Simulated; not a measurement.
# CuCl (zinc blende), energy against volume

CuCl (zinc blende)

```
CuCl
1.0
    1.87042     1.07988     3.05385
   -1.87042     1.07988     3.05385
    0.00000    -2.15977     3.05385
Cu Cl
1 1
Cartesian
  0.00000   0.00000   0.07829
  0.00000   0.00000   6.94870
```

Equation-of-state scan: isotropic scaling of the cell above, V₀ being its volume. The atoms relax within the cell's symmetry.

Computed with PBEsol (plane waves to 420 eV, PAW, scalar-relativistic). k mesh 11×11×11 (Γ-centred), Fermi-Dirac smearing 0.05 eV. Energies are smeared free energies. Compression counts positive. CuCl is run without spin polarisation. CuCl was relaxed with its symmetry unable to fall. The relaxation of CuCl began in R3m and ended in this group. The zero of ΔE is the relaxed starting cell.

```
V/V₀   ΔE (eV/atom)  P (GPa)
-----  ------------  -------
0.900        0.0449     8.66
0.917        0.0300     6.82
0.933        0.0185     5.16
0.950        0.0100     3.67
0.967        0.0043     2.32
0.983        0.0010     1.10
1.000        0.0000     0.00
1.017        0.0010    -1.00
1.033        0.0038    -1.89
1.050        0.0082    -2.70
1.067        0.0141    -3.43
1.083        0.0214    -4.09
1.100        0.0298    -4.68
```

Summary:

| Property | Value |
|---|---|
| Pressure at the smallest volume | 8.66 GPa |
| Energy cost of the largest compression | 44.9 meV/atom |
| Energy cost of the largest expansion | 29.8 meV/atom |
| Bulk modulus B₀ (third-order Birch-Murnaghan fit) | 62.7 GPa |
| Pressure derivative B₀′ (fit) | 5.1 |
| Equilibrium volume of the fit | 18.50 Å³/atom |
| Pressure for 5 % compression (fit) | 3.7 GPa |

(A scan under strain: stresses follow from slopes of the energy per volume, elastic moduli from its curvatures.)
